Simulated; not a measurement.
ZrO$_{2}$ in space group Pnma (No. 62; Zr on 4c, O on 4c, O on 4c) under volume change, DFT-r²SCAN with PAW potentials, shape and atoms relaxed at each volume.

```tsv
V (Å³/atom)	E − E(relaxed) (meV/atom)	P (GPa)	gap on the k-mesh (eV)
9.205	(withheld)	(withheld)	(withheld)
9.509	31.2	17.68	3.39
9.812	(withheld)	(withheld)	(withheld)
10.115	0.0	-0.01	3.45
10.419	6.2	-6.21	3.51
10.722	22.4	-10.52	3.58
11.026	44.8	-12.71	3.67
```

Question: Fill in the missing entries.

Answer: 
- 9.205, E − E(relaxed) (meV/atom): 75.4
- 9.205, P (GPa): 29.35
- 9.205, gap on the k-mesh (eV): 3.38
- 9.812, E − E(relaxed) (meV/atom): 7.2
- 9.812, P (GPa): 7.93
- 9.812, gap on the k-mesh (eV): 3.41

Question: What does a third-order Birch–Murnaghan fit give for V₀, B₀ and B′?

Answer: V₀ = 10.12 Å³/atom, B₀ = 219 GPa, B′ = 7.9. These are effective values for the whole range: the stretched cells change shape and soften quickly, which lowers the fitted B₀ and raises B′ compared with the behaviour under compression alone.

Question: How does the gap respond to pressure near equilibrium?

Answer: dE_g/d ln V ≈ 1.7 eV, so dE_g/dP = −(dE_g/d ln V)/B₀ ≈ -7.7 meV/GPa (for the gap sampled on this mesh).

The workflow started from a Materials Project entry (that database holds measured and hypothetical structures alike); the Crystallography Open Database copy checked does not list it. It is not the phase usual at ambient conditions (space group No. 14). The cell was relaxed with r²SCAN under the symmetry of its start; its stability against distortions is not shown here. No spin polarisation was allowed. Scalar-relativistic: spin–orbit coupling is off unless named, which matters more the heavier the elements.

Potentials: the later of the program's two PAW sets.
